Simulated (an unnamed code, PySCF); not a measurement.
Question: A design asks for orbital gap 5 to 7.5 eV (PBE/def2-TZVPD, PySCF); atomisation energy De 1700 to 2400 kJ/mol (CCSD(T)/CBS(def2-TZVPPD,def2-QZVPPD), the unnamed code). Which of the computed substances qualify?

Answer: One answer among several that fit: 

```csv
substance,orbital gap,atomisation energy De,conditions
H4BN (SMILES BN),6.53 eV,2091.0 kJ/mol,"gas phase, geometry B3LYP-D3(BJ)/def2-TZVP; geometry B3LYP-D3(BJ)/def2-TZVP (unnamed code). Frozen core, no spin-orbit coupling"
```

Stability and synthesis are not judged here.
